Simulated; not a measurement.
Consider the following.

HgTe:
```cif
data_Hg3Te3
_chemical_formula_sum 'Hg3 Te3'
_space_group_name_H-M_alt 'P 1'
_space_group_IT_number 1
_cell_length_a 4.74021
_cell_length_b 4.74021
_cell_length_c 10.40288
_cell_angle_alpha 90.000
_cell_angle_beta 90.000
_cell_angle_gamma 120.000
loop_
_space_group_symop_operation_xyz
  'x, y, z'
loop_
_atom_site_label
_atom_site_type_symbol
_atom_site_fract_x
_atom_site_fract_y
_atom_site_fract_z
_atom_site_occupancy
Hg1 Hg 0.68470 0.68470 0.00000 1
Hg2 Hg 0.31530 0.00000 0.66667 1
Hg3 Hg 0.00000 0.31530 0.33333 1
Te1 Te 0.51165 0.51165 0.50000 1
Te2 Te 0.48835 0.00000 0.16667 1
Te3 Te 0.00000 0.48835 0.83333 1
```

This is the PBE-relaxed structure.

Task: All from PBE (plane waves, PAW), unless another level is named. Estimate the hole effective mass.

Result: 0.52, 0.52, 1.4 mₑ (principal values).

Task: What about the electron effective mass?

Result: 0.26, 0.94, 0.94 mₑ (principal values).

Task: Predict the valence-band maximum.

Result: at A.

Task: What about the weight of the conduction-edge state by species (Voronoi cells)?

Result: Te 69 %, Hg 31 %.

Task: Predict the weight of the valence-edge state by species (Voronoi cells).

Result: Te 84 %, Hg 16 %.

Space group P3_221. The workflow started from a Materials Project entry (that database holds measured and hypothetical structures alike); the Crystallography Open Database copy checked does not list it. It is not the phase usual at ambient conditions (space group No. 216). The cell was relaxed with PBE under the symmetry of its start; of distortions, only those at the zone centre were tested. Scalar-relativistic: spin–orbit coupling is off unless named, which matters more the heavier the elements.

Potentials: the later of the program's two PAW sets.

Edges and masses are those of Kohn–Sham bands, whose gap is no quasiparticle gap.
